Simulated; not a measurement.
A starting guess for CsBr:

```
CELL_PARAMETERS angstrom
      4.28600     0.00000     0.00000
      0.00000     4.28600     0.00000
      0.00000     0.00000     4.28600
ATOMIC_POSITIONS crystal
  Cs 0.00000 0.00000 0.00000
  Br 0.50000 0.50000 0.50000
```

What pressure does PBEsol in a plane-wave PAW code find here?

-0.4 GPa.

Cell and atoms are relaxed under the start's symmetry. What changes?

The volume shrinks by 3.2 % and the energy changes by -2 meV/atom; space group Pm-3m. Structure at the end of this first relaxation, on a coarse k-mesh:
```
CELL_PARAMETERS angstrom
      4.24021     0.00000     0.00000
      0.00000     4.24021     0.00000
      0.00000     0.00000     4.24021
ATOMIC_POSITIONS crystal
  Cs 0.00000 0.00000 0.00000
  Br 0.50000 0.50000 0.50000
```

The PBEsol relaxation kept the symmetry of its start. Scalar-relativistic: spin–orbit coupling is off unless named, which matters more the heavier the elements.

Potentials: the later of the program's two PAW sets.
